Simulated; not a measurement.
LaCuSeO:
```cif
data_Cu2La2O2Se2
_chemical_formula_sum 'La2 Cu2 Se2 O2'
_space_group_name_H-M_alt 'P4/nmm :1'
_space_group_IT_number 129
_space_group_name_Hall 'P 4ab 2ab -1ab'
_cell_length_a 4.01623
_cell_length_b 4.01623
_cell_length_c 8.63753
_cell_angle_alpha 90.000
_cell_angle_beta 90.000
_cell_angle_gamma 90.000
loop_
_space_group_symop_operation_xyz
  'x, y, z'
  '-y+1/2, x+1/2, z'
  '-x, -y, z'
  'y+1/2, -x+1/2, z'
  'x+1/2, -y+1/2, -z'
  '-y, -x, -z'
  '-x+1/2, y+1/2, -z'
  'y, x, -z'
  '-x+1/2, -y+1/2, -z'
  'y, -x, -z'
  'x+1/2, y+1/2, -z'
  '-y, x, -z'
  '-x, y, z'
  'y+1/2, x+1/2, z'
  'x, -y, z'
  '-y+1/2, -x+1/2, z'
loop_
_atom_site_label
_atom_site_type_symbol
_atom_site_symmetry_multiplicity
_atom_site_Wyckoff_symbol
_atom_site_fract_x
_atom_site_fract_y
_atom_site_fract_z
_atom_site_occupancy
La1 La 2 c 0.50000 0.00000 0.14273 1
Cu1 Cu 2 b 0.50000 0.50000 0.50000 1
Se1 Se 2 c 0.00000 0.50000 0.33142 1
O1 O 2 a 0.00000 0.00000 0.00000 1
```

Relaxed at zero pressure with PBEsol (plane waves, PAW).

Task: The volume is raised by 6 % and shape and atoms relax at that volume. What pressure results, and how do the axes share the change?

Result: -4.2 GPa; a 1.3 %, b 1.3 %, c 3.3 %; the energy rises by 15 meV/atom.

Task: The gap sampled on the k-mesh is 1.42 eV before. And after?

Result: 1.35 eV.

Task: Give the new structure.

Result: 
Space group P4/nmm, origin choice 1 (No. 129); a = b = 4.069 Å, c = 8.921 Å, α = β = γ = 90.00°

```csv
atom,site,symmetry,x,y,z
La,2c,4mm,0.5000,0.0000,0.1381
Cu,2b,-4m2,0.5000,0.5000,0.5000
Se,2c,4mm,0.0000,0.5000,0.3343
O,2a,-4m2,0.0000,0.0000,0.0000
```

The phase is kept; no other phase was compared at this pressure.

The first step of the workflow began from a Materials Project structure, measured or hypothetical; the Crystallography Open Database files this formula in space group No. 129, but the cells were not matched. Whether it is the stable phase at ambient conditions was not checked. Symmetry was held in the PBEsol relaxation; whether a distortion lowers the energy is not shown. The run is not spin-polarised. No Hubbard U is applied. Spin–orbit coupling is left out wherever it is not named.

Potentials: the later of the program's two PAW sets.
